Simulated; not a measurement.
WO₃:
```
CELL_PARAMETERS angstrom
     15.62062     0.00000     0.00000
      0.00000     3.73034     0.00000
      0.00000     0.00000     3.77219
ATOMIC_POSITIONS crystal
  W  0.59511 0.25000 0.47482
  W  0.40489 0.75000 0.52518
  W  0.90489 0.75000 0.97482
  W  0.09511 0.25000 0.02518
  O  0.70312 0.25000 0.48544
  O  0.29688 0.75000 0.51456
  O  0.79688 0.75000 0.98544
  O  0.20312 0.25000 0.01456
  O  0.43805 0.25000 0.49791
  O  0.56195 0.75000 0.50209
  O  0.06195 0.75000 0.99791
  O  0.93805 0.25000 0.00209
  O  0.57733 0.25000 0.99071
  O  0.42267 0.75000 0.00929
  O  0.92267 0.75000 0.49071
  O  0.07733 0.25000 0.50929
```

Relaxed with PBEsol. Special points in fractions of this cell's reciprocal vectors: Γ (0.000, 0.000, 0.000); X (0.500, 0.000, 0.000); S (0.500, 0.500, 0.000); Y (0.000, 0.500, 0.000); Z (0.000, 0.000, 0.500); U (0.500, 0.000, 0.500); R (0.500, 0.500, 0.500); T (0.000, 0.500, 0.500).

List the band energies nearest the valence-band maximum at these points for PBEsol in a plane-wave PAW code.

In eV from the valence-band maximum; about four levels below and three above (degenerate sets whole), none deeper than 8.9 eV; points with the same levels are listed once.

```json
[
 {"k": "Γ", "below": "-1.01 -0.94 -0.94 -0.92", "above": "1.10 1.11 1.26"},
 {"k": "X", "below": "-0.97 -0.97 -0.93 -0.93", "above": "1.11 1.11 1.26 1.26"},
 {"k": "S", "below": "-1.20 -1.20 -1.20 -1.20", "above": "3.53 3.53 3.53 3.53"},
 {"k": "Y", "below": "-1.28 -1.28 -1.08 -1.08", "above": "3.51 3.51 3.55 3.55"},
 {"k": "Z", "below": "-0.55 -0.55 -0.39 -0.39", "above": "4.28 4.28 4.35 4.35"},
 {"k": "U", "below": "-0.56 -0.56 -0.38 -0.38", "above": "4.28 4.28 4.35 4.35"},
 {"k": "R", "below": "-0.01 -0.01 -0.01 -0.01", "above": "4.24 4.24 4.24 4.24"},
 {"k": "T", "below": "-0.01 -0.01 0.00 0.00", "above": "4.23 4.23 4.25 4.25"}
]
```

Space group Pnma. The cell is hypothetical: WO₃ set in the layered α-MoO₃ structure type. At ambient conditions WO₃ is instead a distorted ReO₃-type network of corner-sharing octahedra, so these levels are not those of the usual material. Symmetry was held in the PBEsol relaxation; its stability against distortions is not shown here. The workflow began spin-polarised and lost its moments. No Hubbard U is applied. A crystal of weakly bound layers computed without a dispersion correction: the cell and the soft elastic constants depend strongly on that. Spin–orbit coupling is left out wherever it is not named.

Potentials: the later of the program's two PAW sets.
